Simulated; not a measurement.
One stationary structure of La. Computed with PBEsol (plane waves to 420 eV, PAW, scalar-relativistic).

```
CELL_PARAMETERS angstrom
      3.64100     0.00000     0.00000
     -1.82050     3.15320     0.00000
      0.00000     0.00000     6.00104
ATOMIC_POSITIONS crystal
  La 0.33333 0.66667 0.75000
  La 0.66667 0.33333 0.25000
```

Question: Determine the symmetry and give the standard cell with its independent sites.

Answer: Space group P6₃/mmc (No. 194); a = b = 3.6410 Å, c = 6.0010 Å, α = β = 90.00°, γ = 120.00°

| atom | site | symmetry | x | y | z |
|---|---|---|---|---|---|
| La | 2d | -6m2 | 0.6667 | 0.3333 | 0.2500 |

This is the AFLOW prototype A_hP2_194_c (A3, as in Mg). La's stable form at ambient conditions is double hcp instead.

```json
{
  "volume_per_atom": "34.45 Å³",
  "band_gap": "no gap (metallic)",
  "Density of states at the Fermi level": "about 1.8 states/eV/atom (0.05 eV Fermi–Dirac broadening, 15×15×8 k-mesh)"
}
```

The run was done without spin polarisation.

The run could not lose the symmetry of its start.

It was reached from a disturbed copy of a Im-3m (No. 229) cell (bcc (W type)), against which it lies -0.11 eV/atom.
